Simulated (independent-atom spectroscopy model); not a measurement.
**Ion backscattering of Tl₂CrF₆**

Material: Tl₂CrF₆, density 6.352 g/cm³ (from a DFT-relaxed cell). Simulated ion backscattering from a thin film (Rutherford cross sections with L'Ecuyer screening, mean atomic weights, no energy loss or resonances); ideal resolution, and atoms about as light as the ion give no peak.

Conditions: 0.2 MeV ¹H ions, scattering angle 150°.

```
energy (keV)  assignment  relative intensity  kinematic factor  cross section (b/sr)
       164.1           F                 4.0            0.8203                  2.99
       186.0          Cr                 4.7            0.9302                  21.1
       196.4          Tl               100.0            0.9818                   223
```

Question: How do the shares of the listed intensity compare with the atomic fractions?

Answer: Tl: 92.0 % of the intensity, 22.2 % of the atoms; Cr: 4.3 % of the intensity, 11.1 % of the atoms; F: 3.7 % of the intensity, 66.7 % of the atoms. The Rutherford cross section grows roughly as Z².
